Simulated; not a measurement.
AcSb in the WC-type structure

Method: PBEsol, scalar-relativistic; no spin polarisation; PAW, 600 eV, Γ-centred 8×8×8 mesh, 0.05 eV Gaussian smearing; PAW files: the program's generated set soft_2.

```xyz
2
Lattice="4.5671 0.0000 0.0000 -2.2835 3.9552 0.0000 0.0000 0.0000 4.2060" Properties=species:S:1:pos:R:3 pbc="T T T"
Ac    0.0000    0.0000    0.0000
Sb    2.2835    1.3184    2.1030
```

The start was a prototype's sites filled with these elements, not a measured cell.

**Question.** Which orbitals carry the states at the Fermi level, and how many states are there?

**Answer.** The filled and empty bands only just touch, so this is a zero-gap or semimetallic case rather than a good metal. Within 0.1 eV of it: Ac 6d 73 %, Sb 5p 20 % (shares among the projected shells). The density of states at the Fermi level is about 0.053 states/eV per cell, averaged over 0.3 eV.

Density of states (tetrahedra, averaged over 0.5 eV; states/eV per cell of 2 atoms; energy in eV from the Fermi level):

| E (eV) | DOS |
| --- | --- |
| -7.60 | 0.1 |
| -7.10 | 0.0 |
| -6.60 | 0.0 |
| -6.10 | 0.0 |
| -5.60 | 0.0 |
| -5.10 | 0.0 |
| -4.60 | 0.0 |
| -4.10 | 0.0 |
| -3.60 | 0.1 |
| -3.10 | 0.6 |
| -2.60 | 2.6 |
| -2.10 | 1.1 |
| -1.60 | 1.6 |
| -1.10 | 3.0 |
| -0.60 | 2.8 |
| -0.10 | 0.1 |
| 0.40 | 0.8 |
| 0.90 | 2.4 |
| 1.40 | 0.8 |
| 1.90 | 0.5 |
| 2.40 | 2.2 |
| 2.90 | 3.3 |
| 3.40 | 3.0 |
| 3.90 | 3.2 |
| 4.40 | 4.7 |
| 4.90 | 6.5 |
| 5.40 | 10.4 |
| 5.90 | 5.4 |

Formal charges Ac³⁺, Sb³⁻ balance and leave closed shells on every ion, yet the run finds no gap: the anions' valence bands overlap the cations' empty bands. Semilocal functionals make gaps too small, by up to about 1 eV in such compounds, so the real crystal may have a narrow gap or be a semimetal.

For elements this heavy, spin–orbit coupling would shift levels and gaps; it isn't included here.

Timing: a run of the PBEsol single point behind this (2 atoms in its input) took 28 s on 4 threads of Arm Neoverse V1. The command was `dft run input.yaml --threads 4 --pin off --max-ram 4096MiB --backend cpu --events-out ev --progress --plain --runs-dir out`. The host was shared, so the time is rough. The program was a development build.
